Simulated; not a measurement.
A starting guess for TiC:

```xyz
6
Lattice="4.1198 0.0000 0.0000 0.0000 4.1198 0.0000 0.0000 0.0000 4.1198" Properties=species:S:1:pos:R:3 pbc="T T T"
Ti     0.0000     2.0599     2.0599
Ti     2.0599     0.0000     2.0599
Ti     2.0599     2.0599     0.0000
C      2.0599     0.0000     0.0000
C      0.0000     2.0599     0.0000
C      0.0000     0.0000     2.0599
```

What pressure does PBE in a plane-wave PAW code find here?

19.6 GPa.

Cell and atoms are relaxed under the start's symmetry. What changes?

The volume grows by 10.1 % and the energy changes by -67 meV/atom; space group Pm-3m. Structure at the end of this first relaxation, on a coarse k-mesh:
```xyz
6
Lattice="4.2539 0.0000 0.0000 0.0000 4.2539 0.0000 0.0000 0.0000 4.2539" Properties=species:S:1:pos:R:3 pbc="T T T"
Ti     0.0000     2.1269     2.1269
Ti     2.1269     0.0000     2.1269
Ti     2.1269     2.1269     0.0000
C      2.1269     0.0000     0.0000
C      0.0000     2.1269     0.0000
C      0.0000     0.0000     2.1269
```

The start of the workflow was typed in or built on a structure type; neither database checked (COD, Materials Project) lists it. It is not the phase usual at ambient conditions (space group No. 225). The cell was relaxed with PBE under the symmetry of its start; its stability against distortions is not shown here. The run is not spin-polarised. Its formation energy is positive at this level, so the cell may be metastable or incomplete.

Potentials: the earlier of the program's two PAW sets.
